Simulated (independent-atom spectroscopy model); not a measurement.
**Neutron scattering length density of NbRu₃**

Material: NbRu₃, density 11.261 g/cm³ (from a cell in the Crystallography Open Database). Computed from tabulated neutron scattering lengths and cross sections; absorption goes as the wavelength, and magnetic scattering is left out.

Wavelength 10 Å.

```
Scattering length density                                : 4.81 × 10⁻⁶ Å⁻²
Critical q                                               : 0.0156 Å⁻¹
Absorption coefficient                                   : 0.841 cm⁻¹
Incoherent coefficient                                   : 0.0206 cm⁻¹
N × coherent cross section (no crystal structure)        : 0.426 cm⁻¹
1/e length, absorption and incoherent                    : 11.6 mm
X-ray scattering length density at Cu Kα (rₑNΣf₁, Henke) : 83.5 × 10⁻⁶ Å⁻²
```
